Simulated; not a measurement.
La$_{5}$Si$_{3}$:
```
CELL_PARAMETERS angstrom
     -4.01850     4.01850     7.01626
      4.01850    -4.01850     7.01626
      4.01850     4.01850    -7.01626
ATOMIC_POSITIONS crystal
  La 0.03168 0.17407 0.50000
  La 0.96832 0.82593 0.50000
  La 0.17407 0.67407 0.14239
  La 0.82593 0.32593 0.85761
  La 0.67407 0.53168 0.50000
  La 0.32593 0.46832 0.50000
  La 0.53168 0.03168 0.85761
  La 0.46832 0.96832 0.14239
  La 0.50000 0.50000 0.00000
  La 0.00000 0.00000 0.00000
  Si 0.11114 0.61114 0.72228
  Si 0.88886 0.38886 0.27772
  Si 0.61114 0.88886 0.50000
  Si 0.38886 0.11114 0.50000
  Si 0.75000 0.75000 0.00000
  Si 0.25000 0.25000 0.00000
```
The run started spin-polarised and ended ferromagnetic, with a net moment of -1.95 μB per cell (↓ is the majority spin).

Relaxed with r²SCAN. Special points in fractions of this cell's reciprocal vectors: Γ (0.000, 0.000, 0.000); X (0.000, 0.000, 0.500); P (0.250, 0.250, 0.250); N (0.000, 0.500, 0.000); M (0.500, 0.500, -0.500); S (0.332, 0.668, -0.332); S0 (-0.332, 0.332, 0.332); R (-0.164, 0.164, 0.500); G (0.500, 0.500, -0.164).

Q: List the band energies nearest the Fermi level at these points for r²SCAN in a plane-wave PAW code.

A: In eV from the Fermi level; about four levels below and three above (degenerate sets whole), none deeper than 8.9 eV; points with the same levels are listed once.

```csv
k,below,above
Γ ↑,-0.91 -0.65 -0.65 -0.65,0.13 0.19 0.39
X ↑,-0.53 -0.32 -0.32 -0.12,0.15 0.21 0.36
P ↑,-0.38 -0.38 -0.20 -0.20,0.09 0.09 0.55 0.55
N ↑,-0.74 -0.74 -0.28 -0.28,0.25 0.25 0.54 0.54
M ↑,-0.79 -0.70 -0.57 -0.15,0.05 0.05 0.43
S ↑,-0.91 -0.88 -0.60 -0.43,0.07 0.14 0.34
R ↑,-0.78 -0.51 -0.31 -0.22,0.07 0.09 0.37
Γ ↓,-0.65 -0.65 -0.43 -0.37 -0.28,0.07 0.16 0.32 0.32
X ↓,-0.26 -0.26 -0.24 -0.10,0.17 0.33 0.34
P ↓,-0.18 -0.18 -0.01 -0.01,0.06 0.06 0.81 0.81
N ↓,-0.58 -0.58 -0.36 -0.36,0.03 0.03 0.16 0.16
M ↓,-0.48 -0.48 -0.45 -0.02,0.16 0.47 0.47
S ↓,-0.71 -0.50 -0.13 -0.12,0.07 0.23 0.30
R ↓,-0.29 -0.24 -0.15 -0.13,0.07 0.29 0.31
```

Space group I4/mcm. The first step of the workflow began from a Materials Project structure, measured or hypothetical; the Crystallography Open Database files this formula in space group No. 140, but the cells were not matched. Whether it is the stable phase at ambient conditions was not checked. The cell was relaxed with r²SCAN under the symmetry of its start; whether a distortion lowers the energy is not shown. Spin order of the final state: ferromagnetic, chosen from 3 collinear starts compared on coarse meshes (ties went to the first, and starts can fall back to one state), not a proven ground state. Other orbital occupations within this spin state were not tried. Point labels follow the cell and symmetry of the run. Scalar-relativistic: spin–orbit coupling is off unless named, which matters more the heavier the elements.

Potentials: the later of the program's two PAW sets.
